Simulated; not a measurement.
# How far is this BaCu from the hull?

Computed with DFT PBE, scalar-relativistic, plane waves, PAW. All cells share a 420 eV cutoff and Γ-centred k meshes spaced at most about 0.3 Å⁻¹ (about 0.25 or finer for metals, 2π included). No spin polarisation.

Energies over the elements count from the elements' standard structures at the same level, with no fitted energy shifts.

All energies are static (0 K, no zero-point motion).

The competitors are the elements and 2 reference phases of this chemical system (from databases or known types: BaCu, BaCu13), relaxed at the same level; other known phases may be missing.

The candidate was reached from: random cell.

Space group Fm-3m (No. 225). a = 6.610 Å, b = 6.610 Å, c = 6.610 Å, α = 90.00°, β = 90.00°, γ = 90.00°
| atom | site | symmetry | x | y | z |
| --- | --- | --- | --- | --- | --- |
| Ba | 4b | m-3m | 0.5000 | 0.0000 | 0.0000 |
| Cu | 4a | m-3m | 0.0000 | 0.0000 | 0.0000 |

Q: Is it stable, and against what?

A: Not the lowest form: another structure of the same formula lies lower. Its formation energy is 0.097 eV/atom. The lowest competing phase at this composition is this:

| phase | space group | source | share of atoms | ΔE_f (eV/atom) |
| --- | --- | --- | --- | --- |
| BaCu | P6_3/mmc (No. 194) | Materials Project | 1.0000 | -0.084 |

The candidate lies 181 meV/atom above this phase. The candidate matches no cell in the subsets of the Crystallography Open Database and the Materials Project at hand. It is metastable at best. Whether it is a true minimum wasn't tested by phonons. It has the rock salt type.
